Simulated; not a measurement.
Space group Pm-3m (No. 221); a = b = c = 3.3872 Å, α = β = γ = 90.00°

```tsv
atom	site	symmetry	x	y	z
In	1a	m-3m	0.0000	0.0000	0.0000
P	1b	m-3m	0.5000	0.5000	0.5000
```

In a 2×2×2 supercell of the conventional cell, repeated periodically, the P atom at (0.5000, 0.5000, 0.5000) of the first cell is removed; no atom relaxes.

Question: Give the symmetry of the changed crystal and its independent sites.

Answer: Cubic, point group m-3m (order 48, from 48), Pearson symbol cP15. Sites in one of the equivalent settings:

Space group Pm-3m (No. 221); a = b = c = 6.774 Å, α = β = γ = 90.00°

| atom | site | symmetry | x | y | z |
|---|---|---|---|---|---|
| In | 8g | .3m | 0.2500 | 0.2500 | 0.2500 |
| P | 3d | 4/mm.m | 0.0000 | 0.0000 | 0.5000 |
| P | 3c | 4/mm.m | 0.0000 | 0.5000 | 0.5000 |
| P | 1b | m-3m | 0.5000 | 0.5000 | 0.5000 |

Relaxed structure: PBEsol, not spin-polarised, no dispersion term. The cell is a decorated prototype, which may or may not be a known phase. Worked out with spglib and pymatgen to 0.01 Å.
